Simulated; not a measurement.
C:
```cif
data_C6
_chemical_formula_sum 'C6'
_space_group_name_H-M_alt 'P6122'
_space_group_IT_number 178
_space_group_name_Hall 'P 61 2 (0 0 5)'
_cell_length_a 3.55636
_cell_length_b 3.55636
_cell_length_c 3.35726
_cell_angle_alpha 90.000
_cell_angle_beta 90.000
_cell_angle_gamma 120.000
loop_
_atom_site_label
_atom_site_type_symbol
_atom_site_symmetry_multiplicity
_atom_site_Wyckoff_symbol
_atom_site_fract_x
_atom_site_fract_y
_atom_site_fract_z
_atom_site_occupancy
C1 C 6 b 0.46480 0.23240 0.08333 1
```

Relaxed with PBEsol.

Task: Decompose the optical modes at the zone centre into irreducible representations, and say which are infrared and Raman allowed.

Result: Point group 622: Γ_opt = A1 + A2 + 2B1 + B2 + 2E1 + 3E2. Infrared: A2, E1. Raman: A1, E1, E2.

Task: Assign frequencies (DFPT, PBEsol in a plane-wave PAW code).

Result: E2 820, B1 840, A2 884, A1 1019, E1 1075, E2 1081, E1 1153, B1 1167, E2 1212, B2 1226 cm⁻¹.

Subscripts of B labels follow the axes of the standard setting.

Space group P6_122. The start of the workflow was typed in or built on a structure type; neither database checked (COD, Materials Project) lists it. It is not the phase usual at ambient conditions (space group No. 194, 227). The PBEsol relaxation kept the symmetry of its start; phonons on a q-mesh show no instability.

Potentials: the earlier of the program's two PAW sets. The files were generated under PBE; for other functionals the program regenerates the frozen cores, and for LDA and PBEsol the local potential too.
